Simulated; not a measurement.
The slice is one period of a {100} plane through atoms; its size isn't given.

The numbers are results of PBEsol (plane waves to 420 eV, PAW, scalar-relativistic), not measurements. Inside the PAW spheres the values are not all-electron values, and peaks at nuclei hang on which shells count as valence.

```
|99998754321000000000001234578999|
|99987653211000000000001123567899|
|99887643210000000000000123467889|
|88776543210000000000000123456778|
|77665432111001111111001112345667|
|55544322111111111111111112234455|
|44333221111111111111111111223334|
|33222111111112222222111111112223|
|22111111111222222222221111111112|
|11111111112222333332222111111111|
|00000011122233333333322211100000|
|00000011122333444443332211100000|
|00000111222334444444332221110000|
|00000111223344555554433221110000|
|00000111223344555554433221110000|
|00000111223344556554433221110000|
|00000111223344555554433221110000|
|00000111223344555554433221110000|
|00000111222334444444332221110000|
|00000011122333444443332211100000|
|00000011122233333333322211100000|
|11111111112222333332222111111111|
|22111111111222222222221111111112|
|33222111111112222222111111112223|
|44333221111111111111111111223334|
|55544322111111111111111112234455|
|77665432111001111111001112345667|
|88776543210000000000000123456778|
|99887643210000000000000123467889|
|99987653211000000000001123567899|
|99998754321000000000001234578999|
|99998754321000000000001234578999|
```
Scale: ten equal steps from -1.46 (start of '0') to 1.32 (end of '9'), in the order '0123456789'. Values: log₁₀ of the valence density in e/Å³. The map has 32 points along u (one character each, u = 0 at the left) and 32 along v (v = 0 in the bottom row). The scale is logarithmic, as a density can span decades between atoms and voids.

```
|xxxxx65420000000000000002456xxxx|
|xxxxx65410000000000000001456xxxx|
|xxxx6653100000111110000013566xxx|
|xxx665310000012333210000013566xx|
|66665420000013466643100000245666|
|55553210000135788875310000123555|
|44431000001368999998631000001344|
|22110000013689999999863100000112|
|00000000136899999999986310000000|
|00000001368999999999998631000000|
|00000013689999999999999863100000|
|00000136899999xxxxx9999986310000|
|0000135899999xxxxxxx999998531000|
|000125799999xxxxxxxxx99999752100|
|000136899999xxxxxxxxx99999863100|
|000136899999xxxxxxxxx99999863100|
|000136899999xxxxxxxxx99999863100|
|000125799999xxxxxxxxx99999752100|
|0000135899999xxxxxxx999998531000|
|00000136899999xxxxx9999986310000|
|00000013689999999999999863100000|
|00000001368999999999998631000000|
|00000000136899999999986310000000|
|22110000013689999999863100000112|
|44431000001368999998631000001344|
|55553210000135788875310000123555|
|66665420000013466643100000245666|
|xxx665310000012333210000013566xx|
|xxxx6653100000111110000013566xxx|
|xxxxx65410000000000000001456xxxx|
|xxxxx65420000000000000002456xxxx|
|xxxxx65420000000000000002456xxxx|
```
Scale: ten equal steps from 0.02 (start of '0') to 1.00 (end of '9'), in the order '0123456789'. Values: electron localisation function (ELF). The map has 32 points along u (one character each, u = 0 at the left) and 32 along v (v = 0 in the bottom row). Points within 0.5 Å of a nucleus are blanked (x), as the pseudised field means little there.

Question: Which relaxed crystal do these maps come from?
(A) SnSe (rock salt)
(B) NaH (rock salt)
(C) hypothetical BeTe (rock salt)
(D) ZrC (rock salt)

Answer: B, NaH (rock salt). Atoms on the slice: Na at (0.00, 0.00); H at (0.50, 0.50)

All were relaxed with their symmetry unable to fall. BeTe was placed on the rocksalt prototype; in this space group it isn't among the measured cells at hand, so it is a hypothetical phase, unless it forms under other conditions; the measured ambient cells at hand have space group No. 216. Spin-orbit coupling is left out. This is one of several known forms of SnSe; the measured ambient cells at hand have space group No. 62. ZrC is run without spin polarisation.
